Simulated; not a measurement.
Ru:
```
Ru
1.0
    3.96120     0.00000     0.00000
   -1.98060     3.43050     0.00000
    0.00000     0.00000    26.00000
Ru
2
Direct
  0.33333   0.66667   0.50000
  0.66667   0.33333   0.50000
```
Free-standing layer in the xy plane with vacuum along z and no interaction between images.

Relaxed with PBE.

**Question.** All from PBE (plane waves, PAW), unless another level is named. Give the electronic character.

**Answer.** metallic.

**Question.** Predict the work function.

**Answer.** 5.64 eV.

**Question.** Next, the gap with spin–orbit coupling?

**Answer.** none.

Space group P6/mmm (flat honeycomb-type). The layer was typed in or built on a layer type; whether it exists free-standing was not checked. It is flat by the symmetry kept. The PBE relaxation kept the symmetry of its start. At this level the flat layer is dynamically unstable (imaginary phonons). The workflow began spin-polarised and lost its moments. Scalar-relativistic: spin–orbit coupling is off unless named, which matters more the heavier the elements.

Potentials: the later of the program's two PAW sets.
